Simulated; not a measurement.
An input:

Input:
```yaml
crystal:
  lattice:
    - [4.6080011801, 0.0, 0.0]
    - [0.0, 4.6080011801, 0.0]
    - [0.0, 0.0, 4.6080011801]
  atoms:
    - { symbol: Lu, position: [0.5, 0.5, 0.0] }
    - { symbol: Lu, position: [0.0, 0.5, 0.5] }
    - { symbol: Lu, position: [0.5, 0.0, 0.5] }
    - { symbol: Al, position: [0.0, 0.0, 0.0] }
    - { symbol: N, position: [0.5, 0.5, 0.5] }
kpoints:
  mp_grid: { grid: [9, 9, 9] }
  band_path:
    path:
      - [[0.0, 0.0, 0.0], [0.0, 0.5, 0.0], [0.5, 0.5, 0.0], [0.0, 0.0, 0.0], [0.5, 0.5, 0.5], [0.0, 0.5, 0.0]]  # Γ-X-M-Γ-R-X
      - [[0.5, 0.5, 0.5], [0.5, 0.5, 0.0]]  # R-M
    npoints: 18
hamiltonian:
  xc: r2scan
  pseudopotentials: { kind: paw }
scf:
  n_extra_bands: 10
  convergence: { dr2_threshold: 0.0000000001 }
  occupations: { method: gaussian, width: 0.05 }
checkpoint: { write: metal.run }
output:
  forces: true
  stress: true
  eigenvalues: true
  cutoff_correction: 700 eV
  dos:
    e_range: [-15.0, 12.0]
    de: 0.05
    nscf_kmesh: { grid: [14, 14, 14] }
    projected: { site_lists: { cell: [Al, Lu, N] } }
```

Task: How many symmetry operations and irreducible k-points will the run report?

Result: 48 operations, 35 of 729 k-points.

Task: With a cutoff of 500 eV, how many plane waves at Γ?

Result: 2517.

It took roughly 40 core-seconds on shared server cores.

Space group Pm-3m (anti-perovskite). The first step of the workflow began from a Materials Project structure, measured or hypothetical; the Crystallography Open Database copy checked does not list it. Whether it is the stable phase at ambient conditions was not checked. The r²SCAN relaxation kept the symmetry of its start; its stability against distortions is not shown here. With an odd number of electrons in the cell and no spin polarisation, the count alone makes it a metal. Scalar-relativistic: spin–orbit coupling is off unless named, which matters more the heavier the elements.

Potentials: the later of the program's two PAW sets.

The program is a plane-wave DFT code.
